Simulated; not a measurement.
Level of theory: DFT, PBEsol, scalar-relativistic, no spin polarisation; plane waves to 420 eV with PAW datasets, Γ-centred 8×8×8 mesh, 0.05 eV Gaussian smearing. The datasets are the program's generated set soft_2.

The calculation on XPtSi, where X is one element, gave:

```
Space group                                           : P-6m2 (No. 187)
Conventional cell                                     : a = 4.263 Å, b = 4.263 Å, c = 3.932 Å, α = 90.00°, β = 90.00°, γ = 120.00°
Volume                                                : 20.63 Å³/atom
Band gap                                              : zero (metallic)
Density of states at the Fermi level                  : 0.64 states/(eV·atom)
f electrons (orthogonalised atomic orbitals)          : X 0.60
Formation energy from the elements (0 K, uncorrected) : -1.16 eV/atom
Bulk modulus (Birch–Murnaghan)                        : 128 GPa
```

Sites: X on 1a, Pt on 1f, Si on 1d.

Question: Which element is X?
A. Pa
B. Ac
C. Th
D. Ra

Answer: C. X is Th, so the compound is ThPtSi.

The structure was built from a prototype; whether the compound forms in it isn't claimed.

These numbers lack spin–orbit coupling.

Wall times with 3 atoms in the input, where recorded: PBEsol fixed-volume relaxation (4 runs), 16 to 19 s each; PBEsol single point, 21 s. They ran on 4 threads of Arm Neoverse N1. Each time covers all that its run computed. The hosts were shared, and the program was a development build.
